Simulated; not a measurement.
Frames from the relaxation of a relaxed ScF3 cell displaced along its unstable phonon at q = (½, ½, ½) of its primitive reciprocal cell (396i cm⁻¹), largest move 0.15 Å, as extended XYZ (Å, eV, eV/Å, GPa with compression positive). Calculation: PBEsol (plane waves to 420 eV, PAW, scalar-relativistic). Γ-centred k-mesh 7×7×7 on the run's cell (coarser than for final values), Fermi–Dirac smearing 0.05 eV.

```xyz
8
Lattice="-3.9111 3.9111 6.4098 0.0000 0.0000 6.4098 0.0000 3.9111 0.0000" Properties=species:S:1:pos:R:3:forces:R:3 pbc="T T T" step=21 free_energy=-9038.525 pressure=5.1 accepted=T
F     -1.9556     3.9111     6.8091    0.0000    0.0000    0.0002
F      0.0000     1.9556     2.8056    0.0000    0.0000   -0.0002
F      0.0000     0.0000     4.5215    0.0000    0.0000   -0.0514
F     -1.9556     5.8667     5.0931    0.0000    0.0000    0.0514
F      0.0000     1.9556     0.3993    0.0000    0.0000    0.0002
F     -1.9556     3.9111     9.2153    0.0000    0.0000   -0.0002
Sc     0.0000     0.0000    -0.0606    0.0000    0.0000    0.0522
Sc    -1.9556     5.8667     9.6752    0.0000    0.0000   -0.0522
8
Lattice="-3.9093 3.9093 6.5183 0.0000 0.0000 6.5183 0.0000 3.9093 0.0000" Properties=species:S:1:pos:R:3:forces:R:3 pbc="T T T" step=22 free_energy=-9038.633 pressure=3.7 accepted=T
F     -1.9547     3.9093     6.9246    0.0000    0.0000    0.0080
F      0.0000     1.9547     2.8528    0.0000    0.0000   -0.0080
F      0.0000     0.0000     4.6126    0.0000    0.0000   -0.0193
F     -1.9547     5.8640     5.1649    0.0000    0.0000    0.0193
F      0.0000     1.9547     0.4063    0.0000    0.0000    0.0080
F     -1.9547     3.9093     9.3711    0.0000    0.0000   -0.0080
Sc     0.0000     0.0000    -0.0724    0.0000    0.0000    0.0287
Sc    -1.9547     5.8640     9.8499    0.0000    0.0000   -0.0287
8
Lattice="-3.8418 3.8418 7.0940 0.0000 0.0000 7.0940 0.0000 3.8418 0.0000" Properties=species:S:1:pos:R:3:forces:R:3 pbc="T T T" step=29 free_energy=-9039.014 pressure=1.2 accepted=T
F     -1.9209     3.8418     7.5289    0.0000    0.0000    0.0018
F      0.0000     1.9209     3.1121    0.0000    0.0000   -0.0018
F      0.0000     0.0000     5.0755    0.0000    0.0000   -0.0145
F     -1.9209     5.7627     5.5655    0.0000    0.0000    0.0145
F      0.0000     1.9209     0.4349    0.0000    0.0000    0.0018
F     -1.9209     3.8418    10.2061    0.0000    0.0000   -0.0018
Sc     0.0000     0.0000    -0.1575    0.0000    0.0000    0.0101
Sc    -1.9209     5.7627    10.7985    0.0000    0.0000   -0.0101
```

The path has 42 moves and ends in P4/nmm (No. 129), 0.75 eV/atom below its start. Free energies are of the whole cell and compare only within this code, potentials and settings.  No spin polarisation in the result. Without a van der Waals term the distances between weakly bound units are poorly fixed.

The run could not lose the symmetry of its start: the end is stationary, and may be a saddle point rather than a minimum.

The end of the path is a generated cell of ScF3: the first start was made by placing the elements on the sites of a structure type, and the end was not matched to a known phase here, so it may be hypothetical.
